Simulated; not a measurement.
This cell of SnSe (rock salt) is off equilibrium:

```
SnSe
1.0
    0.00000     3.03044     3.27287
    3.03044     0.00000     3.27287
    3.03044     3.03044     0.00000
Sn Se
1 1
Direct
  0.50000   0.50000   0.50000
  0.00000   0.00000   0.00000
```

Method: PBE (plane waves to 420 eV, PAW, scalar-relativistic). k mesh 9×9×9 (Γ-centred), Fermi-Dirac smearing 0.05 eV. Energies are smeared free energies. Compression counts positive. With partly filled bands, the response to shear is sensitive to the k mesh, so small differences along c/a are uncertain. At this level the bands of SnSe touch or barely overlap. SnSe was relaxed with its symmetry unable to fall. The relaxation of SnSe began in P3_121 and ended in this group. This is one of several known forms of SnSe; the measured ambient cells at hand have space group No. 62.

**Question.** Give the stress tensor in GPa and the pressure.

**Answer.** 
```
   -0.9      0.0      0.0
    0.0     -0.9      0.0
    0.0      0.0     -5.8
```
The pressure, a third of the trace, is -2.6 GPa.

**Question.** It is the relaxed cell deformed to V/V₀ = 1.080, (c/a)/(c/a)₀ = 1.080, c along z, fractional positions held. What is its energy relative to the relaxed cell?

**Answer.** 49 meV/atom.

(Under strain, the slope of the energy per volume gives the stress and its curvature an elastic modulus.)
